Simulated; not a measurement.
PtAu:
```
PtAu
1.0
    1.40144     0.80912     4.68542
   -1.40144     0.80912     4.68542
    0.00000    -1.61824     4.68542
Pt Au
1 1
Cartesian
  0.00000   0.00000   7.02813
  0.00000   0.00000   0.00000
```

Relaxed with PBEsol. Special points in fractions of this cell's reciprocal vectors: Γ (0.000, 0.000, 0.000); T (0.500, 0.500, 0.500); H2 (0.813, 0.187, 0.500); H0 (0.500, -0.187, 0.187); L (0.500, 0.000, 0.000); S0 (0.343, -0.343, 0.000); S2 (0.657, 0.000, 0.343); F (0.500, 0.000, 0.500).

### Question
List the band energies nearest the Fermi level at these points for plane-wave PAW PBEsol.

### Answer
In eV from the Fermi level; about four levels below and three above (degenerate sets whole), none deeper than 8.9 eV; … stands for higher levels left out; points with the same levels are listed once.

```tsv
k	below	above
Γ	-2.16 -2.16 -0.74 -0.38 -0.38	4.46 …
T	-2.66 -2.66 -1.01 -1.01	11.87 …
H2	-2.53 -2.28 -1.21 -0.49	4.36 4.73 5.20
L	-3.24 -3.13 -1.72 -1.37	0.39 1.90 2.82
S0	-2.57 -2.15 -1.31 -0.56	4.08 4.80 5.02
F	-0.93 -0.53 -0.42 -0.01	0.41 1.58 4.83
```

Space group R-3m. The first step of the workflow began from a Materials Project structure, measured or hypothetical; the Crystallography Open Database copy checked does not list it. With Pt and Au taken as one species the cell is close to the higher symmetry Fm-3m (fcc, slightly stretched along the threefold axis), so it may be an ordered model of a mixed-site phase. Whether it is the stable phase at ambient conditions was not checked. Symmetry was held in the PBEsol relaxation; its stability against distortions is not shown here. No spin polarisation was allowed. Scalar-relativistic: spin–orbit coupling is off unless named, which matters more the heavier the elements.

Potentials: the later of the program's two PAW sets.
